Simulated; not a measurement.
NiTeO4:
```
CELL_PARAMETERS angstrom
      5.57486     0.00000     0.00000
      0.00000     4.64915     0.00000
     -1.16038     0.00000    10.13402
ATOMIC_POSITIONS crystal
  Ni 0.00000 0.50000 0.00000
  Ni 0.00000 0.00000 0.50000
  Ni 0.50000 0.50000 0.50000
  Ni 0.50000 0.00000 0.00000
  Te 0.25000 0.00000 0.25000
  Te 0.75000 0.00000 0.75000
  Te 0.75000 0.50000 0.25000
  Te 0.25000 0.50000 0.75000
  O  0.27244 0.18529 0.41376
  O  0.72756 0.81471 0.58624
  O  0.72756 0.68529 0.08624
  O  0.27244 0.31471 0.91376
  O  0.77244 0.18529 0.91376
  O  0.22756 0.81471 0.08624
  O  0.22756 0.68529 0.58624
  O  0.77244 0.31471 0.41376
  O  0.49413 0.71726 0.32531
  O  0.50587 0.28274 0.67469
  O  0.50587 0.21726 0.17469
  O  0.49413 0.78274 0.82531
  O  0.99413 0.71726 0.82531
  O  0.00587 0.28274 0.17469
  O  0.00587 0.21726 0.67469
  O  0.99413 0.78274 0.32531
```
The run is spin-polarised; directions of the spins, atom by atom: ↓ ↓ ↑ ↑ 0 0 0 0 0 0 0 0 0 0 0 0 0 0 0 0 0 0 0 0.

Relaxed with r²SCAN. Special points in fractions of this cell's reciprocal vectors: Γ (0.000, 0.000, 0.000); Z (0.000, 0.500, 0.000); D (0.000, 0.500, 0.500); B (0.000, 0.000, 0.500); A (-0.500, 0.000, 0.500); E (-0.500, 0.500, 0.500); C2 (-0.500, 0.500, 0.000); Y2 (-0.500, 0.000, 0.000).

List the band energies nearest the valence-band maximum at these points for r²SCAN in a plane-wave PAW code.

In eV from the valence-band maximum; about four levels below and three above (degenerate sets whole), none deeper than 8.9 eV; points with the same levels are listed once.

| k | below | above |
|---|---|---|
| Γ ↑ | -0.38 -0.20 -0.14 -0.02 | 0.99 2.10 3.01 |
| Z ↑ | -0.29 -0.29 -0.25 -0.25 | 2.16 2.16 2.62 2.62 |
| D ↑ | -0.32 -0.32 -0.24 -0.24 | 2.11 2.11 2.73 2.73 |
| B ↑ | -0.28 -0.28 -0.10 -0.10 | 1.58 1.58 3.03 3.03 |
| A ↑ | -0.39 -0.39 -0.17 -0.17 | 2.62 2.62 2.96 2.96 |
| E ↑ | -0.33 -0.33 0.00 0.00 | 2.72 2.72 3.22 3.22 |
| C2 ↑ | -0.27 -0.27 -0.03 -0.03 | 2.63 2.63 3.19 3.19 |
| Y2 ↑ | -0.45 -0.44 -0.23 -0.14 | 2.53 2.61 2.86 |

Space group P2_1/c. The first step of the workflow began from a Materials Project structure, measured or hypothetical; the Crystallography Open Database copy checked does not list it. Whether it is the stable phase at ambient conditions was not checked. The cell was relaxed with r²SCAN under the symmetry of its start, as lowered by the spin order; its stability against distortions is not shown here. Spin order of the final state: antiferromagnetic, chosen from 3 collinear starts compared on coarse meshes (ties went to the first, and starts can fall back to one state), not a proven ground state. Other orbital occupations within this spin state were not tried. No Hubbard U is applied. Point labels and valley counts follow the cell and symmetry of the run, lower than the named group. Scalar-relativistic: spin–orbit coupling is off unless named, which matters more the heavier the elements.

Potentials: the later of the program's two PAW sets.
